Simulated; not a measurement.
Na₂Se (anti-fluorite)

```
Na2Se
1.0
    0.00000     3.39131     3.39131
    3.39131     0.00000     3.39131
    3.39131     3.39131     0.00000
Na Se
2 1
Direct
  0.25000   0.25000   0.25000
  0.75000   0.75000   0.75000
  0.00000   0.00000   0.00000
```

Scan: atom 2 (Na, nearest neighbour Se at 2.937 Å; its periodic images, 4.8 Å or more away, move with it) is displaced along Cartesian [110], direction (0.707, 0.707, 0.000) in Cartesian axes, by s. The other atoms stay.

These are r2SCAN (plane waves to 500 eV, PAW, scalar-relativistic) values and carry that method's errors. k mesh 7×7×7 (Γ-centred), Fermi-Dirac smearing 0.05 eV. E stands for the smeared free energy. Na2Se was relaxed with its symmetry unable to fall. The zero of ΔE is the undisplaced structure.

```csv
s (Å),ΔE (meV/cell)
-0.880,1046
-0.704,616
-0.528,322
-0.352,withheld
-0.176,33
0.000,0
0.176,33
0.352,withheld
0.528,322
0.704,616
0.880,1046
```

**Question.** Fit an even polynomial form (powers 2, 4) to the given rows and predict ΔE at s = -0.352.

**Answer.** Least squares on the 9 given rows: ΔE = (1048)·s² + (391.2)·s⁴, in meV/cell with s in Å; root-mean-square residual 0.4 meV/cell. At -0.352 the fit gives 136 meV/cell; the calculation gives 135 meV/cell, so the interpolation is off by 1 (+0.7 %). The quadratic term alone would give 130 meV/cell.

(For displaced atoms, the force is minus the slope of the energy, and its curvature is a force constant, which sets phonon frequencies.)
